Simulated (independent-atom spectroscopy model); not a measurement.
Simulated ion backscattering from a thin film (Rutherford cross sections with L'Ecuyer screening, mean atomic weights, no energy loss or resonances); ideal resolution, and atoms about as light as the ion give no peak. Conditions: 2.3 MeV ⁴He ions, scattering angle 170°.

Q: Every element of the compound shows at least one peak. Which elements are present, and in what ratio?

```
energy (keV)  relative intensity
         169                 1.7
         834                39.1
        1721                85.6
        1756               100.0
```

In this model the signal per atom, relative to the largest, is 0.00562 for the peak at 169, 0.0782 for the peak at 834, 0.856 for the peak at 1721, 1.00 for the peak at 1756.

A: Li₃MnCoO₅. Assignments: 169 Li, 834 O, 1721 Mn, 1756 Co. Intensity over signal per atom gives Li 1.7/0.00562 ≈ 300, O 39.1/0.0782 ≈ 500, Mn 85.6/0.856 ≈ 100, Co 100.0/1.00 ≈ 100, in the ratio 3 : 5 : 1 : 1.
